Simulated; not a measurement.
An input:

Input:
```yaml
crystal:
  lattice:
    - [0.0, 3.8296216958, 3.8296216958]
    - [3.8296216958, 0.0, 3.8296216958]
    - [3.8296216958, 3.8296216958, 0.0]
  atoms:
    - { symbol: Hg, position: [0.0, 0.0, 0.0] }
    - { symbol: Hg, position: [0.25, 0.25, 0.25] }
kpoints:
  mp_grid: { grid: [6, 6, 6] }
  band_path:
    path:
      - [[0.0, 0.0, 0.0], [0.5, 0.0, 0.5], [0.625, 0.25, 0.625]]  # Γ-X-U
      - [[0.375, 0.375, 0.75], [0.0, 0.0, 0.0], [0.5, 0.5, 0.5], [0.5, 0.25, 0.75], [0.5, 0.0, 0.5]]  # K-Γ-L-W-X
      - [VBM, CBM]
    npoints: 18
basis: { xc_grid: 2 }
hamiltonian:
  xc: pbe
  pseudopotentials: { kind: paw }
scf:
  n_extra_bands: 8
  convergence: { dr2_threshold: 0.0000000001 }
  occupations: { method: fixed }
checkpoint: { write: static.run }
output:
  forces: true
  stress: true
  eigenvalues: true
  cutoff_correction: 700 eV
  dos:
    e_range: [-15.0, 12.0]
    de: 0.05
    nscf_kmesh: { grid: [10, 10, 10] }
    projected: { site_lists: { cell: [Hg] } }
```

**Question.** How many symmetry operations and irreducible k-points will the run report?

**Answer.** 48 operations, 16 of 216 k-points.

**Question.** With a cutoff of 420 eV, how many plane waves at Γ?

**Answer.** 2133.

It took roughly 29 core-seconds on shared server cores.

Space group Fd-3m (diamond). The start of the workflow was typed in or built on a structure type; neither database checked (COD, Materials Project) lists it. It is not the usual solid phase (space group No. 166). The PBE relaxation kept the symmetry of its start; whether a distortion lowers the energy is not shown. The substance is a gas or liquid at ambient conditions. Scalar-relativistic: spin–orbit coupling is off unless named, which matters more the heavier the elements.

Potentials: the later of the program's two PAW sets.

The program is a plane-wave DFT code.
